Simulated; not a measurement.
Rb₂NbF₆ in space group P-3m1 (No. 164; Rb on 2d, Nb on 1a, F on 6i) at seven volumes, the unnamed program at the r²SCAN level (PAW), shape and atoms relaxed at each. One row is withheld.

| V (Å³/atom) | P (GPa) | gap on the k-mesh (eV) |
|---|---|---|
| 15.304 | 3.77 | 0.71 |
| 15.809 | ? | ? |
| 16.313 | 0.98 | 0.76 |
| 16.818 | -0.01 | 0.78 |
| 17.322 | -0.83 | 0.80 |
| 17.827 | -1.48 | 0.82 |
| 18.331 | -1.96 | 0.83 |

Problem. Fit the shown pressures and predict the withheld one.

Solution. P = (3/2)B₀(x^(7/2) − x^(5/2))[1 + (3/4)(B′ − 4)(x − 1)] with x = (V₀/V)^(2/3). Least squares on the six rows gives V₀ = 16.806 Å³/atom, B₀ = 30.0 GPa, B′ = 6.37. At V = 15.809, x = 1.0416 and P = 2.23 GPa. The run itself gave 2.23 GPa.

Problem. Do the same for the gap.

Solution. A parabola in y = ln(V/V₀) gives E_g = 0.78 + (0.7)y + (-1)y² eV; at y = -0.0612 that is 0.74 eV. The run gave 0.74 eV.

The workflow started from a Materials Project entry (that database holds measured and hypothetical structures alike); the Crystallography Open Database files this formula in space group No. 164, but the cells were not matched. Its standing as an ambient phase is unchecked. Symmetry was held in the r²SCAN relaxation; its stability against distortions is not shown here. The final state is ferromagnetic, chosen from 4 collinear starts compared on coarse meshes (ties went to the first, and starts can fall back to one state), not a proven ground state. Other orbital occupations within this spin state were not tried. No Hubbard U is applied. Scalar-relativistic: spin–orbit coupling is off unless named, which matters more the heavier the elements.

Potentials: the later of the program's two PAW sets.
